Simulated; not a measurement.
Ti$_{2}$CH$_{2}$O$_{2}$:
```yaml
crystal:
  lattice:
    - [3.06901, 0.00000, 0.00000]
    - [-1.53451, 2.65784, 0.00000]
    - [0.00000, 0.00000, 40.00000]
  atoms:
    - { symbol: H, position: [0.33333, 0.66667, 0.41530] }
    - { symbol: O, position: [0.33333, 0.66667, 0.43961] }
    - { symbol: Ti, position: [0.66667, 0.33333, 0.47133] }
    - { symbol: C, position: [0.00000, 0.00000, 0.50000] }
    - { symbol: Ti, position: [0.33333, 0.66667, 0.52867] }
    - { symbol: O, position: [0.66667, 0.33333, 0.56039] }
    - { symbol: H, position: [0.66667, 0.33333, 0.58470] }
```
The layer is periodic in x and y and isolated along z.

In-plane strain on the PBE-relaxed layer, atoms relaxed; plane-wave PAW PBE. Strained cells keep their symmetry and size, so buckling under compression is not allowed; words on stability below refer to the unstrained layer.

```
strain x / y (%)  ΔE (meV/atom)  tension xx (N/m)  tension yy (N/m)  thickness (Å)  work function (eV)
----------------  -------------  ----------------  ----------------  -------------  ------------------
-4 / -4                    30.2            -11.43            -11.43           6.91                1.99
-2 / -2                     7.1             -5.14             -5.14           6.85                1.96
-1 / 0                      0.7             -1.97             -0.45           6.79                1.91
0 / 0                       0.0             -0.01             -0.01           6.78                1.89
1 / 0                       0.6              1.76              0.43           6.76                1.87
2 / 2                       6.2              4.10              4.10           6.71                1.77
4 / 4                      24.2              7.87              7.87           6.65                1.56
```

Space group P-3m1 (M2XT2 MXene (fcc sites)-type). The layer was typed in or built on a layer type; whether it exists free-standing was not checked. The PBE relaxation kept the symmetry of its start; its stability against distortions is not shown here. No spin polarisation was allowed.

Potentials: the later of the program's two PAW sets.
